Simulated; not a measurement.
Input:

Input:
```yaml
crystal:
  lattice:
    - [0.0, 2.5805212735, 2.5805212735]
    - [2.5805212735, 0.0, 2.5805212735]
    - [2.5805212735, 2.5805212735, 0.0]
  atoms:
    - { symbol: Ga, position: [0.0, 0.0, 0.0] }
    - { symbol: P, position: [0.5, 0.5, 0.5] }
kpoints:
  mp_grid: { grid: [14, 14, 14] }
basis: { xc_grid: 2 }
hamiltonian:
  xc: pbe
  pseudopotentials: { paw: { folder: ./paw }, kind: paw }
scf:
  occupations: { method: gaussian, width: 0.05 }
relax:
  f_tol: 0.01
  max_steps: 60
  cell: { stress_tol: 0.015 }
output: { eigenvalues: true }
```

Output (shortened):

```
Pseudopotential: Ga, paw, valence charge 13
Pseudopotential: P, paw, valence charge 5
Functional definition: PBE
Crystal: 2 atoms, lattice volume = 34.368 Å³
Basis set: ecut = 420 eV, 645 PW (Γ), exchange–correlation on 50×50×50 points (8 copies of the dense FFT grid, shifted against one another)
Bands: 13, of which v1, the nominal top of the filled ones, is band 9 counted from 1 (8 counted from 0)
Symmetry: 48 space group operations
Space group: Fm-3m (ITA 225), of the structure as read, at distance tolerance 3.3e-5 Å
k-points: 104 of 2744
SCF iter   1: F=—  HF=-4538.796654 eV  |F-HF|=—  |Δ(HF+E_count)|=         —  Δρ=3.60e-2  dr2=2.68e-1  ethr=3.10e-3  ⟨swp⟩=6.0  Hψ=8983  notcnv=0
preconditioner: auto → Kerker (q_TF=auto, 2.450 Å⁻¹)
SCF iter   2: F=—  HF=-4538.753530 eV  |F-HF|=—  |Δ(HF+E_count)|=   4.31e-2  Δρ=2.16e-2  dr2=8.29e-2  ethr=1.49e-3  ⟨swp⟩=2.0  Hψ=2586  notcnv=0  defer=5
SCF iter   3: F=—  HF=-4538.750602 eV  |F-HF|=—  |Δ(HF+E_count)|=   2.93e-3  Δρ=3.83e-3  dr2=4.27e-3  ethr=4.61e-4  ⟨swp⟩=2.2  Hψ=2622  notcnv=0  defer=5
SCF iter   4: F=—  HF=-4538.747580 eV  |F-HF|=—  |Δ(HF+E_count)|=   3.02e-3  Δρ=1.64e-3  dr2=6.57e-4  ethr=2.37e-5  ⟨swp⟩=2.0  Hψ=2694  notcnv=0  defer=5
SCF iter   5: F=—  HF=-4538.747989 eV  |F-HF|=—  |Δ(HF+E_count)|=   4.09e-4  Δρ=4.25e-4  dr2=4.80e-5  ethr=3.65e-6  ⟨swp⟩=2.9  Hψ=2387  notcnv=0  defer=5
SCF iter   6: F=—  HF=-4538.748024 eV  |F-HF|=—  |Δ(HF+E_count)|=   3.50e-5  Δρ=7.77e-5  dr2=2.21e-6  ethr=2.67e-7  ⟨swp⟩=3.0  Hψ=2374  notcnv=0  defer=5
SCF iter   7: F=—  HF=-4538.748025 eV  |F-HF|=—  |Δ(HF+E_count)|=   9.67e-7  Δρ=2.19e-5  dr2=1.59e-7  ethr=1.23e-8  ⟨swp⟩=2.0  Hψ=2240  notcnv=0  defer=5
SCF iter   8: F=-4538.748025 eV  HF=-4538.748025 eV  |F-HF|=2.09e-9  |Δ(HF+E_count)|=   8.33e-9  Δρ=3.16e-6  dr2=2.78e-9  ethr=5.56e-10  ⟨swp⟩=6.2  Hψ=6611  notcnv=0
SCF 1 converged in 8 iterations: F = -4538.748025 eV  dr2 = 2.78e-9
relax step   1: F+E_penalty+E_count = -4538.74802475 eV  Δ(F+E_penalty+E_count) = +0.000e0 eV  max|allowed force component| = 0.0 eV/Å  Δτ_max = 0.0000 Å  P = -0.173 GPa  Ω = 34.368 Å³  (8 SCF iters, dr2 threshold 1.00e-7 eV, accepted)
Crystal: 2 atoms, lattice volume = 34.308 Å³
iter 1 solved again at ethr=8.67e-9 eV; its pass at ethr=3.10e-3 eV (dr2=1.56e-6 eV) is discarded
SCF iter   1: F=—  HF=-4538.748085 eV  |F-HF|=—  |Δ(HF+E_count)|=         —  Δρ=7.13e-5  dr2=1.73e-6  ethr=8.67e-9  ⟨swp⟩=2.9  Hψ=9447  notcnv=0
preconditioner: auto → none
SCF iter   2: F=—  HF=-4538.748075 eV  |F-HF|=—  |Δ(HF+E_count)|=   9.90e-6  Δρ=2.63e-5  dr2=1.52e-7  ethr=8.67e-9  ⟨swp⟩=2.0  Hψ=1708  notcnv=0
SCF iter   3: F=-4538.748075 eV  HF=-4538.748075 eV  |F-HF|=7.88e-9  |Δ(HF+E_count)|=   5.38e-8  Δρ=1.03e-5  dr2=2.52e-8  ethr=4.16e-10  ⟨swp⟩=5.3  Hψ=6025  notcnv=0
SCF 2 converged in 3 iterations: F = -4538.748075 eV  dr2 = 2.52e-8
relax step   2: F+E_penalty+E_count = -4538.74807505 eV  Δ(F+E_penalty+E_count) = -5.029e-5 eV  max|allowed force component| = 0.0 eV/Å  Δτ_max = 0.0000 Å  P = -0.021 GPa  Ω = 34.308 Å³  energy of the carried Pulay correction = +1.420e-5 eV  (3 SCF iters, dr2 …
Crystal: 2 atoms, lattice volume = 34.300 Å³
iter 1 solved again at ethr=5.30e-10 eV; its pass at ethr=3.10e-3 eV (dr2=9.55e-8 eV) is discarded
SCF iter   1: F=—  HF=-4538.748087 eV  |F-HF|=—  |Δ(HF+E_count)|=         —  Δρ=1.83e-5  dr2=9.76e-8  ethr=5.30e-10  ⟨swp⟩=2.0  Hψ=9336  notcnv=0
preconditioner: auto → none
SCF iter   2: F=—  HF=-4538.748077 eV  |F-HF|=—  |Δ(HF+E_count)|=   9.60e-6  Δρ=9.17e-6  dr2=1.87e-8  ethr=5.30e-10  ⟨swp⟩=2.4  Hψ=1926  notcnv=0
SCF iter   3: F=—  HF=-4538.748077 eV  |F-HF|=—  |Δ(HF+E_count)|=   9.83e-9  Δρ=3.35e-6  dr2=3.25e-9  ethr=1.04e-10  ⟨swp⟩=2.4  Hψ=2264  notcnv=0
SCF iter   4: F=-4538.748077 eV  HF=-4538.748077 eV  |F-HF|=5.64e-11  |Δ(HF+E_count)|=  5.96e-10  Δρ=4.31e-7  dr2=4.88e-11  ethr=5.93e-12  ⟨swp⟩=5.0  Hψ=4953  notcnv=0
SCF 3 converged in 4 iterations: F = -4538.748077 eV  dr2 = 4.88e-11
relax step   3: F+E_penalty+E_count = -4538.74807749 eV  Δ(F+E_penalty+E_count) = -2.450e-6 eV  max|allowed force component| = 0.0 eV/Å  Δτ_max = 0.0000 Å  P =  0.000 GPa  Ω = 34.300 Å³  energy of the carried Pulay correction = +1.612e-5 eV  (4 SCF iters, dr2 …
Crystal: 2 atoms, lattice volume = 34.300 Å³
iter 1 solved again at ethr=6.75e-7 eV; its pass at ethr=3.10e-3 eV (dr2=1.22e-4 eV) is discarded
SCF iter   1: F=—  HF=-4538.748072 eV  |F-HF|=—  |Δ(HF+E_count)|=         —  Δρ=4.11e-6  dr2=2.65e-9  ethr=6.75e-7  ⟨swp⟩=2.9  Hψ=12455  notcnv=0
preconditioner: auto → none
SCF iter   2: F=—  HF=-4538.748063 eV  |F-HF|=—  |Δ(HF+E_count)|=   9.22e-6  Δρ=2.12e-6  dr2=1.95e-9  ethr=1.47e-11  ⟨swp⟩=3.7  Hψ=3359  notcnv=0
SCF iter   3: F=—  HF=-4538.748063 eV  |F-HF|=—  |Δ(HF+E_count)|=  5.03e-10  Δρ=5.97e-7  dr2=1.04e-10  ethr=1.08e-11  ⟨swp⟩=2.6  Hψ=2043  notcnv=0
SCF iter   4: F=—  HF=-4538.748063 eV  |F-HF|=—  |Δ(HF+E_count)|=  3.27e-11  Δρ=3.82e-7  dr2=4.23e-11  ethr=1.00e-12  ⟨swp⟩=2.0  Hψ=1937  notcnv=0
SCF iter   5: F=—  HF=-4538.748063 eV  |F-HF|=—  |Δ(HF+E_count)|=  1.09e-11  Δρ=1.79e-7  dr2=1.08e-11  ethr=1.00e-12  ⟨swp⟩=1.0  Hψ=1352  notcnv=0
SCF iter   6: F=-4538.748063 eV  HF=-4538.748063 eV  |F-HF|=0.00e0  |Δ(HF+E_count)|=  1.82e-12  Δρ=3.95e-8  dr2=3.47e-13  ethr=1.00e-12  ⟨swp⟩=5.7  Hψ=6980  notcnv=0
SCF 4 converged in 6 iterations: F = -4538.748063 eV  dr2 = 3.47e-13
relax step   4: F+E_penalty+E_count = -4538.74806271 eV  Δ(F+E_penalty+E_count) = +1.478e-5 eV  max|allowed force component| = 0.0 eV/Å  Δτ_max = 0.0000 Å  P =  0.000 GPa  Ω = 34.300 Å³  stress off target by 2.74e-5 GPa  SCF on the basis re-selected at this …
basis re-selected at this cell: Δ(F+E_penalty+E_count) = +1.478e-5 eV, ΔP =  0.000 GPa vs the last step
the relaxation is at rest under the 48 symmetry operations that the run kept from its start: a minimum is not shown …
SCF converged after 6 iterations
Stability not checked: this state was not tested for a lower state beside it, because too few of the mixer's solves of this state at the end of the SCF gave a …
Free energy (F): -4538.748063 eV
Harris-Foulkes:  -4538.748063 eV  (|F-HF|=0.00e0)
Internal energy: -4538.746970 eV  (E = F + TS)
E sigma→0 (E₀):  -4538.747516 eV
Entropy (-TS):   -0.001093 eV (-0.547 meV/atom)
Fermi energy:    9.317552 eV
--- Per-component energies (eV) ---
  E_band       = -20.683693
  E_kinetic    = 179.306424
  E_local      = -1456.472921  (includes V_loc(G=0)·N_el)
  E_nonlocal   = -61.087106
  E_hartree    = 923.580505
  E_xc         = -135.847193
  E_vxc        = -116.579030  (∫ρ·V_xc dr)
  E_paw        = -2548.823343  (= ΣΔE_a)
  E_vpaw       = -413.011842  (= ΣTr[D̂ρ^β])
  E_aug_tail   = -0.000229  (compensation charges beyond the density's cutoff)
  E_ewald      = -1439.403106
  E_smearing   = -0.001093  (= −TS)
  E_closure    =  0.000000  (closes the sum)
  Σ components = -4538.748063   (vs F -4538.748063, Δ=0.00e0)
  [band-id]    e_kinetic+e_local+e_nonlocal+2·e_hartree+e_vxc+e_vpaw+e_augmentation_tail = -20.683695   (vs E_band -20.683693, Δ=-1.48e-6)
--- Forces (eV/Å), atoms counted from 1 ---
  atom   1  Ga     0.00000000     0.00000000     0.00000000
  atom   2  P      0.00000000     0.00000000     0.00000000
  max |Σ_I F_I| component: 0.0 eV/Å
--- Stress (GPa, compression-positive) ---
       -0.000027       0.000000       0.000000
        0.000000      -0.000027       0.000000
        0.000000       0.000000      -0.000027
  P = ⅓ Tr σ =  0.0000 GPa ( 0.000 kbar)
--- Band table (eV; the first three rows and the last of 104) ---
  k-point 0: bands = ["-5.3950", "-5.3950", "-5.3726", "-5.3726", "-5.3726", "-3.9077", "9.2827", "9.2827", "9.2827", "10.7273", "16.3404", "16.3404", "16.3404"]
  k-point 1: bands = ["-5.3963", "-5.3963", "-5.3729", "-5.3709", "-5.3709", "-3.8311", "8.4323", "9.2749", "9.2749", "11.3988", "16.0887", "16.3691", "16.3691"]
  k-point 2: bands = ["-5.4009", "-5.4009", "-5.3739", "-5.3650", "-5.3650", "-3.6024", "7.0549", "9.2605", "9.2605", "12.1922", "15.6178", "15.6178", "15.6899"]
  k-point 103: bands = ["-5.5469", "-5.3970", "-5.3712", "-5.3489", "-5.3066", "0.1533", "3.6595", "4.3643", "5.0049", "11.3983", "14.3571", "15.8775", "17.6587"]
--- Relaxed structure (3 steps of the walk, 3 accepted, 1 SCFs on fresh bases) ---
  F+E_penalty+E_count = -4538.74806271 eV   max|allowed force component| = 0.0 eV/Å   (the final SCF, on the basis selected at the relaxed cell)
  cell:  # Å, volume = 34.3002 Å³
    - [0.0, 2.57882677716445, 2.57882677716445]
    - [2.57882677716445, 0.0, 2.57882677716445]
    - [2.57882677716445, 2.57882677716445, 0.0]
  atoms:
    - { symbol: Ga, position: [0.0, 0.0, 0.0] }
    - { symbol: P, position: [0.5, 0.5, 0.5] }
```

Cost: roughly 13 core-seconds on shared cores.

The start of the workflow was typed in or built on a structure type; neither database checked (COD, Materials Project) lists it. It is not the phase usual at ambient conditions (space group No. 216). The PBE relaxation kept the symmetry of its start; whether a distortion lowers the energy is not shown. Scalar-relativistic: spin–orbit coupling is off unless named, which matters more the heavier the elements.

Potentials: the earlier of the program's two PAW sets.

The program is a plane-wave DFT code.
